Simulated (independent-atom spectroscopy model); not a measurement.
Data sheet for SiNi₃ from an independent-atom model

Density 7.571 g/cm³ (from a cell in the Crystallography Open Database); formula mass 204 g/mol; mass fractions Si 13.8 %, Ni 86.2 %.

**Photon attenuation.** Mixture-rule values, computed from tabulated elemental coefficients (Elam et al. 2002): photoabsorption, coherent and incoherent scattering.

| hν (keV) | μ/ρ (cm²/g) | half-value layer (mm) | photo (%) | coherent (%) | incoherent (%) |
| --- | --- | --- | --- | --- | --- |
| 8.048 | 50.76 | 0.0180 | 96.6 | 3.3 | 0.1 |
| 10 | 184.9 | 0.00495 | 99.3 | 0.7 | 0.0 |
| 20 | 28.39 | 0.0323 | 97.7 | 1.9 | 0.4 |
| 82.6 | 0.6139 | 1.49 | 68.6 | 9.1 | 22.3 |
| 100 | 0.4081 | 2.24 | 57.5 | 9.7 | 32.8 |
| 140.5 | 0.2297 | 3.99 | 36.0 | 9.3 | 54.7 |
| 167 | 0.1848 | 4.95 | 26.4 | 8.3 | 65.3 |
| 252 | 0.1282 | 7.14 | 11.0 | 5.5 | 83.5 |
| 300 | 0.1144 | 8.00 | 7.4 | 4.4 | 88.2 |
| 356 | 0.1037 | 8.83 | 5.0 | 3.5 | 91.5 |

**Core-loss edges.** Simulated for a thin specimen: atoms × partial cross section (first Born approximation, Dirac-Hartree-Slater continuum), single scattering, no white lines or giant resonances. Listed are K, p, d and f edges from 35 to 3200 eV; where a pair is split by more than 0.35 of the window only the lower edge is given, and overlap of windows is ignored.

Conditions: 200 keV beam, collection semi-angle 20 mrad, window 200 eV.

```
edge (eV)  assignment  relative intensity  cross section (b)
       66     Ni M2,3               100.0              46400
       99     Si L2,3                85.1             118000
      853     Ni L2,3                 7.5               3500
     1839        Si K                0.12                174
```

**Electron mean free paths.** Calculated: TPP-2M for λ, Dirac partial waves of free atoms for elastic scattering, and the effective attenuation length L = λ(1 − 0.738 ω), ω being the single-scattering albedo. The TPP-2M gap parameter is set to 0, which shortens the paths if the solid is an insulator. Both formulas are extrapolated above 2 keV.

TPP-2M valence count per formula unit: 34; free-electron plasmon energy 32.3 eV.

```
energy (eV)  inelastic λ (nm)  elastic (nm)  transport (nm)  albedo  attenuation length (nm)
        200             0.588         0.312           0.738   0.443                    0.396
        239             0.645         0.338           0.853   0.431                    0.440
       1000              1.67         0.727            4.12   0.289                     1.32
       1400              2.16         0.887            6.55   0.248                     1.76
       2000              2.85          1.10            10.9   0.208                     2.42
       3000              3.94          1.43            19.9   0.166                     3.46
       8240              9.09          2.90            98.0   0.085                     8.52
      10000              10.7          3.34             134   0.074                     10.1
```

**Photoelectron survey.** Simulated without chemical shifts from Dirac-Slater cross sections, dipole angular factors and TPP-2M paths; analyser transmission is flat. The TPP-2M gap parameter is set to 0, which shortens the paths if the solid is an insulator. Listed are full shells bound by more than 14 eV, with kinetic energy above 150 eV and area above 1 % of the strongest (a doublet is listed only if both partners pass the cuts on binding and kinetic energy, and then whole if its stronger partner passes 1 %); Auger lines and the 2s levels of N, O and F are left out, and shallow levels are bands in real solids.

Conditions: photon energy 1486.7 eV, 54.7° between source and analyser.

| binding energy (eV) | assignment | relative intensity |
| --- | --- | --- |
| 66.2 | Ni 3p3/2 | 18.6 |
| 68.0 | Ni 3p1/2 | 9.6 |
| 99.2 | Si 2p3/2 | 2.3 |
| 99.8 | Si 2p1/2 | 1.2 |
| 110.8 | Ni 3s | 11.2 |
| 149.7 | Si 2s | 3.9 |
| 852.7 | Ni 2p3/2 | 100.0 |
| 870.0 | Ni 2p1/2 | 50.7 |
| 1008.6 | Ni 2s | 30.4 |
